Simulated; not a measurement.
Rb$_{2}$PdF$_{6}$:
Space group Fm-3m (No. 225); a = 8.2363 Å, b = 8.2363 Å, c = 8.2363 Å, α = 90.00°, β = 90.00°, γ = 90.00°

| atom | site | symmetry | x | y | z |
|---|---|---|---|---|---|
| Rb | 8c | -43m | 0.2500 | 0.2500 | 0.2500 |
| Pd | 4a | m-3m | 0.0000 | 0.0000 | 0.0000 |
| F | 24e | 4m.m | 0.0000 | 0.0000 | 0.2304 |
(The calculation used a cell of 9 atoms; values per cell refer to that cell.)

Relaxed with LDA.

### Question
Which orbitals make up the states near the band edges in LDA (plane waves, PAW)?

### Answer
Top 1 eV of the valence band: F 2p 51 %, Pd 4d 46 %. Bottom 1 eV of the conduction band: Pd 4d 48 %, F 2p 48 %. Projections are on Löwdin-orthogonalised atomic valence shells; empty p or d shells of many metals are not among them.

### Question
Tabulate the density of states.

### Answer
States/eV per cell of 9 atoms, in 0.25 eV bins, energy from the valence-band maximum.

```
E (eV)  total   F 2p  Rb 4p  Pd 4d
------  -----  -----  -----  -----
-7.80    0.00   0.00   0.00   0.00
-7.55    2.17   0.27   1.79   0.11
-7.30   14.88   1.26  13.11   0.43
-7.05   24.04   1.29  22.33   0.27
-6.80    6.92   0.15   6.66   0.05
-6.55    0.00   0.00   0.00   0.00
-6.30    0.00   0.00   0.00   0.00
-6.05    0.00   0.00   0.00   0.00
-5.80   14.85   7.56   0.26   6.06
-5.55    1.15   0.58   0.00   0.50
-5.30    0.00   0.00   0.00   0.00
-5.05    0.00   0.00   0.00   0.00
-4.80    7.12   4.04   0.18   2.76
-4.55   13.24   6.95   0.89   5.16
-4.30   11.65   6.38   1.05   3.95
-4.05    0.00   0.00   0.00   0.00
-3.80    0.01   0.01   0.00   0.00
-3.55    4.58   4.41   0.03   0.02
-3.30   10.77  10.30   0.17   0.02
-3.05    8.64   8.25   0.14   0.00
-2.80    0.00   0.00   0.00   0.00
-2.55    0.22   0.21   0.00   0.00
-2.30   10.52   9.97   0.14   0.04
-2.05   26.94  26.14   0.44   0.04
-1.80   13.10  12.66   0.33   0.01
-1.55   20.53  20.29   0.12   0.03
-1.30    0.68   0.68   0.00   0.00
-1.05    0.00   0.00   0.00   0.00
-0.80    0.00   0.00   0.00   0.00
-0.55    0.00   0.00   0.00   0.00
-0.30    7.47   3.67   0.02   3.52
-0.05   16.52   8.68   0.09   7.41
0.20     0.00   0.00   0.00   0.00
0.45     0.00   0.00   0.00   0.00
0.70     0.00   0.00   0.00   0.00
0.95     0.00   0.00   0.00   0.00
1.20     0.00   0.00   0.00   0.00
1.45     0.00   0.00   0.00   0.00
1.70     0.00   0.00   0.00   0.00
1.95     0.00   0.00   0.00   0.00
2.20     0.14   0.06   0.00   0.07
2.45     5.44   2.50   0.01   2.68
2.70    10.42   5.05   0.00   4.95
2.95     0.00   0.00   0.00   0.00
3.20     0.00   0.00   0.00   0.00
3.45     0.00   0.00   0.00   0.00
3.70     0.00   0.00   0.00   0.00
3.95     0.00   0.00   0.00   0.00
4.20     0.00   0.00   0.00   0.00
4.45     0.00   0.00   0.00   0.00
4.70     0.00   0.00   0.00   0.00
4.95     0.00   0.00   0.00   0.00
5.20     0.00   0.00   0.00   0.00
5.45     0.00   0.00   0.00   0.00
5.70     0.00   0.00   0.00   0.00
5.95     0.00   0.00   0.00   0.00
6.20     0.00   0.00   0.00   0.00
6.45     0.00   0.00   0.00   0.00
6.70     0.13   0.00   0.00   0.00
6.95     0.25   0.01   0.00   0.00
```

The first step of the workflow began from a Materials Project structure, measured or hypothetical; the Crystallography Open Database files this formula in space group No. 225, but the cells were not matched. Its standing as an ambient phase is unchecked. Symmetry was held in the LDA relaxation; phonons on a q-mesh show no instability. No spin polarisation was allowed. Spin–orbit coupling is left out wherever it is not named.

Potentials: the later of the program's two PAW sets.
